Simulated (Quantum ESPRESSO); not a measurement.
**Quadrupole interaction in BPO4**

```
CELL_PARAMETERS angstrom
     -2.17192     2.17192     3.32680
      2.17192    -2.17192     3.32680
      2.17192     2.17192    -3.32680
ATOMIC_POSITIONS crystal
  B  0.25000 0.75000 0.50000
  P  0.00000 0.00000 0.00000
  O  0.26534 0.38482 0.39680
  O  0.61518 0.01198 0.88052
  O  0.98802 0.86854 0.60320
  O  0.13146 0.73466 0.11948
```
The cell comes from the Materials Project (a computed structure). It is BPO4 in I-4; whether this form has been observed was not checked. Stability against distortions was not tested. Forces on the atoms reach 0.52 eV/Å at this level.

Computed: field gradients by PBE PAW (JTH datasets; density from pw.x of a modified build of Quantum ESPRESSO, gradients reconstructed from it by a script), 22.5 Ha, k-mesh 7×7×7 through Γ.

| site | site symmetry | Vzz (10²¹ V/m²) | η_Q | ∣C_Q∣ (MHz) |
|---|---|---|---|---|
| B (atom 1) | -4 | under 0.2 | – | under 0.19 (¹¹B) |
| P (atom 2) | -4 | -0.45 | 0.00 | – |
| O (atoms 3, 4, 5, 6) | 1 | 12.11 | 0.34 | 7.50 (¹⁷O) |

Quadrupole moments taken as inputs (sizes, barn, from the tables of PySCF and pymatgen): ¹¹B 0.0406, ¹⁷O 0.0256.

Principal values are ordered |Vxx| ≤ |Vyy| ≤ |Vzz|, η = (Vxx − Vyy)/Vzz, and C_Q = eQVzz/h is given by its size. Cores are frozen. Against all-electron runs on small test molecules, this scheme's |Vzz| missed by −2 to +6 % on O. P had no test against all-electron runs. The structure is static (0 K, no zero-point motion).
